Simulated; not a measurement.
The relaxed structure here is a generated cell of NbP: the first start was made by a random draw of sites in a space group, and the end was not matched to a known phase here, so it may be hypothetical.

A relaxed structure of NbP. Calculation: PBEsol (plane waves to 420 eV, PAW, scalar-relativistic).

```cif
data_Nb4P4
_chemical_formula_sum 'Nb4 P4'
_space_group_name_H-M_alt 'P 1'
_space_group_IT_number 1
_cell_length_a 7.67700
_cell_length_b 7.67700
_cell_length_c 7.67700
_cell_angle_alpha 95.442
_cell_angle_beta 95.442
_cell_angle_gamma 144.127
loop_
_space_group_symop_operation_xyz
  'x, y, z'
loop_
_atom_site_label
_atom_site_type_symbol
_atom_site_fract_x
_atom_site_fract_y
_atom_site_fract_z
_atom_site_occupancy
Nb1 Nb 0.50000 0.50000 0.00000 1
Nb2 Nb 0.25000 0.75000 0.50000 1
Nb3 Nb 0.00000 0.00000 0.00000 1
Nb4 Nb 0.75000 0.25000 0.50000 1
P1 P 0.33647 0.66353 0.00000 1
P2 P 0.66353 0.33647 0.00000 1
P3 P 0.41353 0.91353 0.82705 1
P4 P 0.08647 0.58647 0.17295 1
```

Task: Find the space group and the Wyckoff positions (tolerance 0.01 Å).

Result: Space group I4₁22 (No. 98); a = b = 10.3293 Å, c = 4.7285 Å, α = β = γ = 90.00°

| atom | site | symmetry | x | y | z |
|---|---|---|---|---|---|
| Nb | 4b | 2.22 | 0.0000 | 0.0000 | 0.5000 |
| Nb | 4a | 2.22 | 0.0000 | 0.0000 | 0.0000 |
| P | 8e | ..2 | 0.3365 | 0.6635 | 0.0000 |

Task: Give the shortest distances between elements (the closest pairs, up to four, under 3.6 Å).

Result: P–P 2.14 Å; Nb–Nb 2.36 Å; Nb–P 2.39 Å.

```json
{
 "volume_per_atom": "31.53 Å³",
 "band_gap": "zero (metallic)",
 "Density of states at the Fermi level": "about 0.99 states/eV/atom (0.05 eV Fermi–Dirac broadening, 11×11×11 k-mesh)"
}
```

The calculation was run without spin polarisation, so magnetic states were not tried.

The run could not lose the symmetry of its start, so the end can be a saddle point.
